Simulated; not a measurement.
CdF$_{2}$ (fluorite, Fm-3m) at seven volumes, LDA (plane waves, PAW), scaled uniformly. One row is withheld.

| V (Å³/atom) | P (GPa) | gap on the k-mesh (eV) |
|---|---|---|
| 11.276 | 15.00 | 3.36 |
| 11.648 | 9.10 | 3.24 |
| 12.020 | 4.15 | 3.13 |
| 12.392 | -0.01 | 3.02 |
| 12.763 | ? | ? |
| 13.135 | -6.42 | 2.81 |
| 13.507 | -8.87 | 2.71 |

**Question.** Fit the shown pressures and predict the withheld one.

**Answer.** Third-order Birch–Murnaghan: P = (3/2)B₀(x^(7/2) − x^(5/2))[1 + (3/4)(B′ − 4)(x − 1)] with x = (V₀/V)^(2/3). Least squares on the six rows gives V₀ = 12.391 Å³/atom, B₀ = 126.6 GPa, B′ = 4.82. At V = 12.763, x = 0.9805 and P = -3.49 GPa. The run itself gave -3.49 GPa.

**Question.** Do the same for the gap.

**Answer.** A parabola in y = ln(V/V₀) gives E_g = 3.02 + (-3.6)y + (0)y² eV; at y = 0.0296 that is 2.91 eV. The run gave 2.91 eV.

The cell was relaxed with LDA under the symmetry of its start. Spin–orbit coupling is left out wherever it is not named.

Potentials: the earlier of the program's two PAW sets. The files were generated under PBE; for other functionals the program regenerates the frozen cores, and for LDA and PBEsol the local potential too.
